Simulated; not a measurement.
# Time and memory for Zn2CdB2O6

```yaml
crystal:
  lattice:
    - [6.3245716284, 0.0, 0.0]
    - [0.7910682695, 6.3788744745, 0.0]
    - [0.9605356284, 1.0004218052, 6.4182380529]
  atoms:
    - { symbol: Zn, position: [0.046525, 0.335839, 0.725374] }
    - { symbol: Zn, position: [0.222194, 0.840661, 0.544578] }
    - { symbol: Zn, position: [0.838375, 0.545397, 0.223732] }
    - { symbol: Zn, position: [0.540238, 0.229877, 0.838296] }
    - { symbol: Cd, position: [0.34573, 0.726232, 0.04047] }
    - { symbol: Cd, position: [0.708373, 0.047038, 0.338685] }
    - { symbol: B, position: [0.408543, 0.416056, 0.43392] }
    - { symbol: B, position: [0.906488, 0.91623, 0.902339] }
    - { symbol: B, position: [0.163015, 0.1698, 0.160132] }
    - { symbol: B, position: [0.668441, 0.643319, 0.649052] }
    - { symbol: O, position: [0.524817, 0.48516, 0.242815] }
    - { symbol: O, position: [0.48289, 0.226012, 0.547451] }
    - { symbol: O, position: [0.219741, 0.527035, 0.509394] }
    - { symbol: O, position: [0.012127, 0.018573, 0.718523] }
    - { symbol: O, position: [0.997809, 0.723714, 0.99632] }
    - { symbol: O, position: [0.712913, 0.004349, 0.995944] }
    - { symbol: O, position: [0.271824, 0.982076, 0.249512] }
    - { symbol: O, position: [0.977352, 0.255363, 0.266973] }
    - { symbol: O, position: [0.237361, 0.267338, 0.961336] }
    - { symbol: O, position: [0.476503, 0.757739, 0.710739] }
    - { symbol: O, position: [0.786607, 0.713047, 0.460345] }
    - { symbol: O, position: [0.742336, 0.459344, 0.774072] }
kpoints:
  mp_grid: { grid: [4, 4, 3] }
scf:
  occupations: { method: fermi_dirac, width: 0.02 }
hamiltonian:
  xc: r2scan
  pseudopotentials: { kind: paw }
output:
  forces: true
  stress: true
  populations: true
  efg:
    quadrupole_moments_barn: { Zn: 0.122, B: 0.04059, O: -0.02558 }
    contact_densities: true
```

```sh
dft run input.yaml --threads 1 --pin off --max-ram 2560MiB --backend cpu --events-out ev --progress --plain --runs-dir out
```

It runs on 1 thread of Arm Neoverse V1 (aarch64; 8 cores open to the job, memory cap 2.5 GiB, no GPU), a shared host with a load of 0.5 a core.

Q: How much time and memory should be set aside?

A: About 4 min of wall time (4 min of CPU time) and 1.3 GiB. The run holds 172 valence electrons in 108 bands, about 6581 plane waves a k-point and 26 irreducible k-points, and took 9 SCF iterations. Times on a shared host vary by tens of per cent.
